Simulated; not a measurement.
# PaBi, relaxed from a rocksalt start to space group R-3m (read at 0.02 Å)

The computed numbers are results of r²SCAN, scalar-relativistic (collinear spin) in a plane-wave PAW code at 500 eV, 10×10×5 k-mesh, Gaussian smearing of 0.05 eV; PAW files: the program's generated set soft_2.

```cif
data_structure
_symmetry_space_group_name_H-M 'P 1'
_symmetry_Int_Tables_number 1
_cell_length_a 4.2723
_cell_length_b 4.2723
_cell_length_c 9.5081
_cell_angle_alpha 63.299
_cell_angle_beta 63.299
_cell_angle_gamma 60.000
_cell_volume 128.48
loop_
_atom_site_label
_atom_site_type_symbol
_atom_site_fract_x
_atom_site_fract_y
_atom_site_fract_z
_atom_site_occupancy
Pa1 Pa 0.50000 0.50000 0.25000 1
Bi1 Bi 0.00000 0.00000 0.00001 1
Pa2 Pa 0.50000 0.50000 0.75000 1
Bi2 Bi 0.00000 0.00000 0.49999 1
```

The cell was built from a prototype; rock salt is the usual structure of such lanthanide and actinide compounds.

Magnetic state: antiferromagnetic, site spin moments Pa 1.33, -1.33 μB.

Q: Which orbitals carry the states at the Fermi level, and how many states are there?

A: The filled and empty bands only just touch, so this is a zero-gap or semimetallic case rather than a good metal. Within 0.1 eV of it: Pa 5f 79 %, Pa 6d 17 % (shares among the projected shells; no valence p shell of Pa is among them). The Fermi level sits on a steep edge: the density of states is 0.5, 0.1 and 3.0 states/eV per cell at −0.1, 0 and +0.1 eV.

Density of states (tetrahedra, averaged over 0.3 eV; states/eV per cell of 4 atoms; energy in eV from the Fermi level; projections on Löwdin-orthogonalised atomic orbitals, summed over sites):

```
    E  total  Pa 5f down  Pa 5f up  Bi 6p  Pa 6d up  Pa 6d down
-5.50    0.0         0.0       0.0    0.0       0.0         0.0
-5.20    0.0         0.0       0.0    0.0       0.0         0.0
-4.90    0.5         0.0       0.0    0.2       0.1         0.1
-4.60    1.2         0.0       0.0    0.6       0.2         0.2
-4.30    2.6         0.0       0.0    1.3       0.4         0.4
-4.00    2.4         0.0       0.0    1.2       0.3         0.3
-3.70    2.4         0.0       0.0    1.3       0.3         0.3
-3.40    3.1         0.1       0.1    1.6       0.5         0.5
-3.10    3.0         0.1       0.1    1.6       0.5         0.5
-2.80    4.2         0.1       0.1    2.4       0.7         0.7
-2.50    6.6         0.1       0.1    3.7       1.2         1.2
-2.20    6.5         0.2       0.2    3.3       1.2         1.2
-1.90    4.3         0.3       0.3    2.1       0.7         0.7
-1.60    2.4         0.3       0.3    1.1       0.3         0.3
-1.30    0.9         0.2       0.2    0.4       0.1         0.1
-1.00    0.7         0.1       0.1    0.1       0.2         0.2
-0.70    2.3         0.5       0.5    0.2       0.6         0.6
-0.40    9.5         3.5       3.5    0.2       1.0         1.0
-0.10    0.8         0.3       0.3    0.0       0.1         0.1
 0.20    8.3         3.3       3.3    0.3       0.7         0.7
 0.50    8.5         3.5       3.5    0.2       0.6         0.6
 0.80   10.7         4.1       4.1    0.2       1.0         1.0
 1.10   15.7         7.0       7.0    0.2       0.6         0.6
 1.40   25.4        11.5      11.5    0.2       0.9         0.9
 1.70   12.5         4.8       4.8    0.3       1.2         1.2
 2.00    8.2         2.3       2.3    0.4       1.5         1.5
 2.30    7.0         1.3       1.3    0.4       1.8         1.8
 2.60    6.6         0.9       0.9    0.4       1.8         1.8
 2.90    6.1         0.5       0.5    0.4       1.8         1.8
 3.20    4.5         0.3       0.3    0.4       1.4         1.4
 3.50    4.3         0.2       0.2    0.6       1.2         1.2
 3.80    4.2         0.2       0.2    0.7       1.2         1.2
 4.10    4.3         0.2       0.2    0.7       1.3         1.3
 4.40    4.6         0.1       0.1    0.8       1.3         1.3
 4.70    4.0         0.1       0.1    0.9       1.0         1.0
 5.00    3.5         0.1       0.1    0.8       0.7         0.7
```

No spin–orbit coupling, a notable omission for heavy elements. The run wasn't fully tested for a lower electronic state. Site moments are of spin, integrated over atomic spheres.

The run behind this (4 atoms in its input, 2 SCF iterations) took 8.4 min of wall time on 2 threads (processor not recorded). The program was a development build.
